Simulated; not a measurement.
ScSiCN:
Space group P3m1 (No. 156); a = b = 3.294 Å, c = 5.163 Å, α = β = 90.00°, γ = 120.00°

| atom | site | symmetry | x | y | z |
|---|---|---|---|---|---|
| Sc | 1b | 3m. | 0.3333 | 0.6667 | 0.5247 |
| Si | 1c | 3m. | 0.6667 | 0.3333 | 0.9949 |
| C | 1b | 3m. | 0.3333 | 0.6667 | 0.0817 |
| N | 1c | 3m. | 0.6667 | 0.3333 | 0.6486 |

Relaxed with PBEsol.

Decompose the optical modes at the zone centre into irreducible representations, and say which are infrared and Raman allowed.

Point group 3m: Γ_opt = 3A1 + 3E. Infrared: A1, E. Raman: A1, E.

Assign frequencies (DFPT, DFT-PBEsol with PAW potentials; without the LO–TO term).

E 207, A1 355, A1 589, E 638, E 647, A1 716 cm⁻¹.

The start of the workflow was typed in or built on a structure type; neither database checked (COD, Materials Project) lists it. Whether it is the stable phase at ambient conditions was not checked. Symmetry was held in the PBEsol relaxation; its stability against distortions is not shown here. The run is not spin-polarised. The volume moved by -18 % from the start of the relaxation.

Potentials: the earlier of the program's two PAW sets. The files were generated under PBE; for other functionals the program regenerates the frozen cores, and for LDA and PBEsol the local potential too.
